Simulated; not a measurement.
A run. Input:

Input:
```yaml
crystal:
  lattice:
    - [3.0494123266, 0.0, 0.0]
    - [-1.5247061633, 2.6408685414, 0.0]
    - [0.0, 0.0, 30.0]
  periodic: [true, true, false]
  atoms:
    - { symbol: F, position: [0.6666666667, 0.3333333333, 0.4686173251] }
    - { symbol: Mg, position: [0.0, 0.0, 0.5] }
    - { symbol: F, position: [0.3333333333, 0.6666666667, 0.5313826749] }
kpoints:
  mp_grid: { grid: [12, 12, 1] }
basis: { xc_grid: 2 }
hamiltonian:
  xc: pbe
  pseudopotentials: { kind: paw }
scf:
  occupations: { method: gaussian, width: 0.005 }
relax:
  f_tol: 0.005
  max_steps: 150
output:
  eigenvalues: true
  stress: true
  write_potential: true
  volumetric_format: []
```

Output (shortened):

```
WARN output.stress: scf.convergence.dr2_threshold = 2.5e-8 eV (the default of a walk held to its f_tol) is looser than the 3e-10 eV advised for a printed …
Pseudopotential: F, paw, valence charge 7
Pseudopotential: Mg, paw, valence charge 10
Functional definition: PBE
Crystal: 3 atoms, lattice volume = 241.593 Å³
Basis set: ecut = 420 eV, 4685 PW (Γ), exchange–correlation on 48×48×432 points (8 copies of the dense FFT grid, shifted against one another)
Bands: 16, of which v1, the nominal top of the filled ones, is band 12 counted from 1 (11 counted from 0)
Symmetry: 12 space group operations
Space group: P-3m1 (ITA 164), of the structure as read, at distance tolerance 6.2e-5 Å
k-points: 19 of 144
SCF iter   1: F=—  HF=-3545.219350 eV  |F-HF|=—  |Δ(HF+E_count)|=         —  Δρ=6.20e-4  dr2=1.78e-3  ethr=1.77e-3  ⟨swp⟩=10.5  Hψ=2274  notcnv=0
preconditioner: auto → none
SCF iter   2: F=—  HF=-3545.219122 eV  |F-HF|=—  |Δ(HF+E_count)|=   2.29e-4  Δρ=2.31e-4  dr2=2.57e-4  ethr=7.41e-6  ⟨swp⟩=5.2  Hψ=1124  notcnv=0
SCF iter   3: F=—  HF=-3545.219098 eV  |F-HF|=—  |Δ(HF+E_count)|=   2.38e-5  Δρ=7.64e-5  dr2=1.74e-5  ethr=1.07e-6  ⟨swp⟩=5.2  Hψ=653  notcnv=0
SCF iter   4: F=—  HF=-3545.219107 eV  |F-HF|=—  |Δ(HF+E_count)|=   9.25e-6  Δρ=6.65e-5  dr2=5.77e-6  ethr=7.27e-8  ⟨swp⟩=4.8  Hψ=766  notcnv=0
iter 5 did not close the SCF: its close was put off for the readings that it lacked (scf_convergence_deferred on its scf_iter line)
SCF iter   5: F=-3545.219107 eV  HF=-3545.219107 eV  |F-HF|=2.80e-7  |Δ(HF+E_count)|=   7.57e-8  Δρ=7.11e-6  dr2=6.99e-8  ethr=2.40e-8  ⟨swp⟩=3.6  Hψ=642  notcnv=0
iter 6 did not close the SCF: its close was put off until two iterations running show no level that it waits for move by more than its bar …
SCF iter   6: F=-3545.219107 eV  HF=-3545.219107 eV  |F-HF|=2.22e-10  |Δ(HF+E_count)|=   2.97e-7  Δρ=2.07e-6  dr2=4.43e-9  ethr=2.91e-10  ⟨swp⟩=12.2  Hψ=3036  notcnv=0
iter 7 did not close the SCF: its close was put off until two iterations running show no level that it waits for move by more than its bar …
SCF iter   7: F=-3545.219107 eV  HF=-3545.219107 eV  |F-HF|=3.23e-11  |Δ(HF+E_count)|=   2.03e-9  Δρ=2.59e-7  dr2=6.12e-11  ethr=1.85e-11  ⟨swp⟩=9.3  Hψ=2363  notcnv=0
SCF iter   8: F=-3545.219107 eV  HF=-3545.219107 eV  |F-HF|=3.55e-11  |Δ(HF+E_count)|=  1.00e-10  Δρ=1.96e-7  dr2=4.57e-11  ethr=1.00e-12  ⟨swp⟩=6.8  Hψ=1799  notcnv=0
SCF 1 converged in 8 iterations: F = -3545.219107 eV  dr2 = 4.57e-11
relax step   1: F+E_penalty+E_count = -3545.21910723 eV  Δ(F+E_penalty+E_count) = +0.000e0 eV  max|allowed force component| = 2.486e-1 eV/Å  Δτ_max = 0.0000 Å  (8 SCF iters, dr2 threshold 6.25e-7 eV, accepted)
Crystal: 3 atoms, lattice volume = 241.593 Å³
iter 1 solved again at ethr=4.92e-6 eV; its pass at ethr=3.10e-3 eV (dr2=1.18e-3 eV) is discarded
SCF iter   1: F=—  HF=-3545.224011 eV  |F-HF|=—  |Δ(HF+E_count)|=         —  Δρ=6.21e-4  dr2=1.18e-3  ethr=4.92e-6  ⟨swp⟩=3.6  Hψ=1342  notcnv=0
preconditioner: auto → none
SCF iter   2: F=—  HF=-3545.223451 eV  |F-HF|=—  |Δ(HF+E_count)|=   5.60e-4  Δρ=1.63e-4  dr2=4.41e-5  ethr=4.92e-6  ⟨swp⟩=3.8  Hψ=609  notcnv=0
SCF iter   3: F=—  HF=-3545.223437 eV  |F-HF|=—  |Δ(HF+E_count)|=   1.44e-5  Δρ=9.10e-5  dr2=7.79e-6  ethr=1.61e-8  ⟨swp⟩=21.3  Hψ=3802  notcnv=0
SCF iter   4: F=-3545.223436 eV  HF=-3545.223435 eV  |F-HF|=7.03e-7  |Δ(HF+E_count)|=   1.33e-6  Δρ=3.19e-5  dr2=4.98e-7  ethr=1.61e-8  ⟨swp⟩=16.3  Hψ=3001  notcnv=0
SCF 2 converged in 4 iterations: F = -3545.223436 eV  dr2 = 4.98e-7
  Residual-converged pass: ⟨swp⟩=1.1  Hψ=381  notcnv=0  max |occ|·‖R‖ = 7.1e-9 eV (tolerance 1.0e-8 eV)  dr2=4.98e-7  dr2_onsite=1.46e-7  max |Δocc| = 0.0e0
relax step   2: F+E_penalty+E_count = -3545.22343599 eV  Δ(F+E_penalty+E_count) = -4.329e-3 eV  max|allowed force component| = 1.196e-1 eV/Å  Δτ_max = 0.0118 Å  (4 SCF iters, dr2 threshold 3.86e-6 eV, accepted)
Crystal: 3 atoms, lattice volume = 241.593 Å³
SCF iter   1: F=—  HF=-3545.225233 eV  |F-HF|=—  |Δ(HF+E_count)|=         —  Δρ=5.95e-4  dr2=1.04e-3  ethr=4.35e-5  ⟨swp⟩=4.1  Hψ=905  notcnv=0
preconditioner: auto → none
SCF iter   2: F=—  HF=-3545.224768 eV  |F-HF|=—  |Δ(HF+E_count)|=   4.65e-4  Δρ=1.69e-4  dr2=4.22e-5  ethr=4.32e-6  ⟨swp⟩=3.6  Hψ=753  notcnv=0
SCF iter   3: F=—  HF=-3545.224762 eV  |F-HF|=—  |Δ(HF+E_count)|=   6.46e-6  Δρ=9.02e-5  dr2=7.39e-6  ethr=1.76e-7  ⟨swp⟩=3.3  Hψ=696  notcnv=0
iter 4 did not close the SCF: its close was put off until two iterations running show no level that it waits for move by more than its bar …
SCF iter   4: F=-3545.224762 eV  HF=-3545.224761 eV  |F-HF|=7.25e-7  |Δ(HF+E_count)|=   9.19e-7  Δρ=3.21e-5  dr2=5.23e-7  ethr=3.73e-9  ⟨swp⟩=15.1  Hψ=3255  notcnv=0
SCF iter   5: F=-3545.224762 eV  HF=-3545.224762 eV  |F-HF|=1.92e-8  |Δ(HF+E_count)|=   7.56e-7  Δρ=3.98e-6  dr2=2.17e-8  ethr=2.18e-9  ⟨swp⟩=12.0  Hψ=2741  notcnv=0
SCF 3 converged in 5 iterations: F = -3545.224762 eV  dr2 = 2.17e-8
relax step   3: F+E_penalty+E_count = -3545.22476190 eV  Δ(F+E_penalty+E_count) = -1.326e-3 eV  max|allowed force component| = 2.777e-4 eV/Å  Δτ_max = 0.0111 Å  (5 SCF iters, dr2 threshold 8.94e-7 eV, accepted)
Crystal: 3 atoms, lattice volume = 241.593 Å³
iter 1 solved again at ethr=9.12e-11 eV; its pass at ethr=3.10e-3 eV (dr2=2.19e-8 eV) is discarded
SCF iter   1: F=—  HF=-3545.224808 eV  |F-HF|=—  |Δ(HF+E_count)|=         —  Δρ=4.13e-6  dr2=2.19e-8  ethr=9.12e-11  ⟨swp⟩=1.0  Hψ=1064  notcnv=0
preconditioner: auto → none
SCF iter   2: F=-3545.224762 eV  HF=-3545.224762 eV  |F-HF|=7.89e-9  |Δ(HF+E_count)|=   4.58e-5  Δρ=1.72e-6  dr2=3.06e-9  ethr=9.12e-11  ⟨swp⟩=13.5  Hψ=2514  notcnv=0
SCF 4 converged in 2 iterations: F = -3545.224762 eV  dr2 = 3.06e-9
relax step   4: F+E_penalty+E_count = -3545.22476190 eV  Δ(F+E_penalty+E_count) = -6.375e-9 eV  max|allowed force component| = 4.326e-4 eV/Å  Δτ_max = 0.0000 Å  (2 SCF iters, accepted)
WARN: The output density's exchange-correlation potential varies sharply where the density is thin …
the relaxation is at rest under the 12 symmetry operations that the run kept from its start: a minimum is not shown …
SCF converged after 2 iterations
Stability not checked: this state was not tested for a lower state beside it, because too few of the mixer's solves of this state at the end of the SCF gave a …
Free energy (F): -3545.224762 eV
Harris-Foulkes:  -3545.224762 eV  (|F-HF|=7.89e-9)
Internal energy: -3545.224762 eV  (E = F + TS)
E sigma→0 (E₀):  -3545.224762 eV
Fermi energy:    -6.078074 eV
--- Per-component energies (eV) ---
  E_band       = -696.668910
  E_kinetic    = 493.143254
  E_local      = -44851.554159  (includes V_loc(G=0)·N_el)
  E_nonlocal   = 241.696243
  E_hartree    = 21912.138332
  E_xc         = -190.330792
  E_vxc        = -244.212076  (∫ρ·V_xc dr)
  E_paw        = -693.639812  (= ΣΔE_a)
  E_vpaw       = -160.021839  (= ΣTr[D̂ρ^β])
  E_aug_tail   = 0.004154  (compensation charges beyond the density's cutoff)
  E_ewald      = 19543.318019
  E_smearing   =  0.000000  (= −TS)
  E_closure    =  0.000000  (closes the sum)
  Σ components = -3545.224762   (vs F -3545.224762, Δ=0.00e0)
  [band-id]    e_kinetic+e_local+e_nonlocal+2·e_hartree+e_vxc+e_vpaw+e_augmentation_tail = -696.667760   (vs E_band -696.668910, Δ=1.15e-3)
--- Forces (eV/Å), atoms counted from 1 ---
  atom   1  F      0.00000000     0.00000000    -0.00043259
  atom   2  Mg     0.00000000     0.00000000     0.00000000
  atom   3  F      0.00000000     0.00000000     0.00043259
  max |Σ_I F_I| component: 2.31e-18 eV/Å
--- 2D stress c σ (N/m, compression-positive) ---
        1.758592       0.000000       0.000000
        0.000000       1.758592       0.000000
        0.000000       0.000000       0.000000
  P = ½ c Tr σ = 1.7586 N/m
--- Band table (eV; the first three rows and the last of 19) ---
  k-point 0: bands = ["-80.5806", "-47.3540", "-47.3147", "-47.3147", "-30.1117", "-29.2826", "-11.9539", "-10.8690", "-10.8690", "-10.2551", "-10.2551", "-10.1579", "-2.2306", "-0.7297 (-0.7298°)", "0.0917", "0.2830"]
  k-point 1: bands = ["-80.5803", "-47.3531", "-47.3190", "-47.3156", "-30.0796", "-29.2822", "-11.9407", "-11.0469", "-10.8938", "-10.3726", "-10.2710", "-10.0725", "-1.9905", "-0.5831 (-0.5832°)", "0.2445", "0.4339"]
  k-point 2: bands = ["-80.5794", "-47.3508", "-47.3305", "-47.3178", "-29.9896", "-29.2828", "-11.9359", "-11.4166", "-10.9602", "-10.6228", "-10.3148", "-9.9621", "-1.3367 (-1.3367°)", "-0.1499 (-0.1500°)", "0.7009", "0.8848"]
  k-point 18: bands = ["-80.5755", "-47.3571", "-47.3571", "-47.3392", "-29.4154", "-29.4154", "-12.2681", "-12.0846", "-12.0846", "-11.0055", "-10.2117", "-10.2117", "4.1428", "4.4449", "4.4449", "4.9400"]
  ° read free of the cell's end (the report's vacuum.weakly_bound_levels)
--- Relaxed structure (4 steps of the walk, 4 accepted, 0 SCFs on fresh bases) ---
  F+E_penalty+E_count = -3545.22476190 eV   max|allowed force component| = 4.326e-4 eV/Å
  cell:  # Å, volume = 241.5929 Å³
    - [3.0494123265717046, 0.0, 0.0]
    - [-1.5247061632858523, 2.640868541424505, 0.0]
    - [0.0, 0.0, 30.0]
  atoms:
    - { symbol: F, position: [0.6666666666666666, 0.3333333333333333, 0.46785649196365775] }
    - { symbol: Mg, position: [0.0, 0.0, 0.5] }
    - { symbol: F, position: [0.3333333333333333, 0.6666666666666666, 0.5321435080363422] }
```

Cost: roughly 18 core-seconds on shared cores.

This run is a variant of the relaxed cell: strain -2 % along x, -2 % along y, atoms relaxed.

The layer was typed in or built on a layer type; whether it exists free-standing was not checked. The strained cell keeps its size and symmetry.

Potentials: the later of the program's two PAW sets.

The program is a plane-wave DFT code.
